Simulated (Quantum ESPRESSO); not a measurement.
**Electric field gradients in SrBr$_{2}$ (changed cell)**

```xyz
6
Lattice="7.1437 0.0000 0.0000 0.0000 7.1437 0.0000 0.0000 0.0000 4.6288" Properties=species:S:1:pos:R:3 pbc="T T T"
Sr     0.0000     0.0000     0.0000
Sr     3.5719     3.5719     2.3144
Br     2.1655     2.1655     0.0000
Br     4.9782     4.9782     0.0000
Br     1.4064     5.7374     2.3144
Br     5.7374     1.4064     2.3144
```
The cell was made here from a computed Materials Project entry: strained by -1 % along the unique axis and by +0.5 % across it, atoms relaxed (PBE without dispersion, pw.x of a modified build of Quantum ESPRESSO, symmetry kept). The parent is SrBr2 in P4₂/mnm; whether this form has been observed was not checked. Stability against distortions was not tested.

Computed: field gradients by a PBE PAW density (pw.x of Quantum ESPRESSO, JTH datasets) with the all-electron reconstruction of Petrilli and co-workers, 20 Ha, k-mesh 3×3×5 through Γ.

```csv
site,site symmetry,Vzz (10²¹ V/m²),η_Q,∣C_Q∣ (MHz)
"Sr (atoms 1, 2)",mmm,-1.59,0.43,11.8 (⁸⁷Sr)
"Br (atoms 3, 4, 5, 6)",m2m,-9.55,0.51,72.3 (⁷⁹Br)
```

Quadrupole moments taken as inputs (sizes, barn, from the tables of PySCF and pymatgen): ⁸⁷Sr 0.305, ⁷⁹Br 0.313.

Principal values are ordered |Vxx| ≤ |Vyy| ≤ |Vzz|, η = (Vxx − Vyy)/Vzz, and C_Q = eQVzz/h is given by its size. Cores are frozen. Against all-electron runs on small test molecules, this scheme's |Vzz| missed by −5 % on Br. Sr had no test against all-electron runs.
